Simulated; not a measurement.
Here is the system:

CeSb:
```
CELL_PARAMETERS angstrom
      0.00000     3.24486     3.24486
      3.24486     0.00000     3.24486
      3.24486     3.24486     0.00000
ATOMIC_POSITIONS crystal
  Ce 0.00000 0.00000 0.00000
  Sb 0.50000 0.50000 0.50000
```
The run is spin-polarised, in the one order tried: ferromagnetic.

This is the r²SCAN-relaxed structure.

All from the unnamed program at the r²SCAN level (PAW), unless another level is named. Predict the Bader charges.

Ce +1.58, Sb -1.58 e.

Space group Fm-3m (rock salt). The workflow started from an entry of the Crystallography Open Database (COD). Its standing as an ambient phase is unchecked. Symmetry was held in the r²SCAN relaxation; whether a distortion lowers the energy is not shown. The final state is ferromagnetic, the only order run, not a proven ground state. The cell computed holds one magnetic atom, so no antiferromagnetic order was within reach. The 4f shell is in the valence, and the state reached may lie above the lowest one. Other orbital occupations within this spin state were not tried. No Hubbard U is applied. Scalar-relativistic: spin–orbit coupling is off unless named, which matters more the heavier the elements.

Potentials: the later of the program's two PAW sets.
